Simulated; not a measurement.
A starting guess for VSi:

```xyz
2
Lattice="3.2966 0.0000 0.0000 -1.6483 2.8550 0.0000 0.0000 0.0000 3.2174" Properties=species:S:1:pos:R:3 pbc="T T T"
V      0.0000     0.0000     0.0000
Si     1.6483     0.9517     1.6087
```
Starting moments (μB, in the order of the atoms V Si): 2.0 0.0.

### Question
What pressure does the unnamed program at the PBE level (PAW) find here?

### Answer
-4.2 GPa.

### Question
Cell and atoms are relaxed under the start's symmetry. What changes?

### Answer
The volume shrinks by 12.6 % and the energy changes by -311 meV/atom; space group P-6m2. Structure at the end of this first relaxation, on a coarse k-mesh:
```xyz
2
Lattice="2.7972 0.0000 0.0000 -1.3986 2.4224 0.0000 0.0000 0.0000 3.9046" Properties=species:S:1:pos:R:3 pbc="T T T"
V      0.0000     0.0000     0.0000
Si     1.3986     0.8075     1.9523
```

The cell is a constructed one: a structure type filled with these elements; neither database checked (COD, Materials Project) lists it. Its standing as an ambient phase is unchecked. Symmetry was held in the PBE relaxation; whether a distortion lowers the energy is not shown. The workflow began spin-polarised and lost its moments.

Potentials: the later of the program's two PAW sets.
